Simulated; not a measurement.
CuI in space group P-6m2 (No. 187; Cu on 1a, I on 1f) at seven volumes, HSE06 in a plane-wave PAW code, shape and atoms relaxed at each. One row is withheld.

| V (Å³/atom) | P (GPa) | gap on the k-mesh (eV) |
|---|---|---|
| 23.215 | 4.44 | 0.46 |
| 23.981 | 2.68 | 0.61 |
| 24.746 | 1.22 | 0.75 |
| 25.511 | 0.00 | 0.88 |
| 26.277 | -1.01 | 1.00 |
| 27.042 | ? | ? |
| 27.807 | -2.55 | 1.21 |

### Question
Fit the shown pressures and predict the withheld one.

### Answer
Third-order Birch–Murnaghan: P = (3/2)B₀(x^(7/2) − x^(5/2))[1 + (3/4)(B′ − 4)(x − 1)] with x = (V₀/V)^(2/3). Least squares on the six rows gives V₀ = 25.513 Å³/atom, B₀ = 36.92 GPa, B′ = 5.13. At V = 27.042, x = 0.9619 and P = -1.85 GPa. The run itself gave -1.85 GPa.

### Question
Do the same for the gap.

### Answer
A parabola in y = ln(V/V₀) gives E_g = 0.88 + (4.1)y + (-3)y² eV; at y = 0.0582 that is 1.11 eV. The run gave 1.11 eV.

A made-up cell: these elements were put on the sites of a structure type; neither database checked (COD, Materials Project) lists it. It is not the phase usual at ambient conditions (space group No. 216). The cell was relaxed with HSE06 under the symmetry of its start; its stability against distortions is not shown here. No spin polarisation was allowed. Scalar-relativistic: spin–orbit coupling is off unless named, which matters more the heavier the elements.

Potentials: the later of the program's two PAW sets.
